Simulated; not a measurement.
TiPbO3 (tetragonal-perovskite type, space group P4mm)

```
TiPbO3
1.0
    3.83842     0.00000     0.00000
    0.00000     3.83842     0.00000
    0.00000     0.00000     4.78436
Ti Pb O
1 1 3
Direct
  0.50000   0.50000   0.48117
  0.00000   0.00000   0.04019
  0.50000   0.50000   0.84483
  0.50000   0.00000   0.36990
  0.00000   0.50000   0.36990
```

The volume is varied about the relaxed value V₀ at fixed cell shape. The atoms relax within the cell's symmetry.

The numbers are results of PBE (plane waves to 420 eV, PAW, scalar-relativistic), not measurements. k mesh 9×9×7 (Γ-centred), Fermi-Dirac smearing 0.05 eV. The energy includes the smearing's −TS. Some relaxations began with atoms very close together and may have settled on another branch. With the shape held, the modulus is that of even scaling; a crystal free to change shape is softer. Spin-orbit coupling is left out, though Pb is heavy. The PAW data are the program's earlier set. TiPbO3 is run without spin polarisation. TiPbO3 was relaxed with its symmetry unable to fall. ΔE is measured from the relaxed starting cell.

```tsv
V (Å³/atom)	ΔE (meV/atom)
12.688	45.6
12.970	27.7
13.252	14.8
13.534	6.2
13.816	1.5
14.098	0.0
14.380	1.4
14.662	5.1
14.944	11.0
15.226	18.7
15.508	28.0
```

Task: What is the fitted pressure derivative B₀′?

Result: 6.3.

Task: What bulk modulus at fixed cell shape B₀ follows from a third-order Birch-Murnaghan fit?

Result: 80.3 GPa. Check by three points about V = 14.098 Å³/atom, step 0.282: d²E/dV² ≈ (1.5 − 2·0.0 + 1.4) meV / 0.282² = 0.0365 eV/Å⁶, and V·d²E/dV² × 160.2 = 82.4 GPa.

(A scan under strain: stresses follow from slopes of the energy per volume, elastic moduli from its curvatures.)
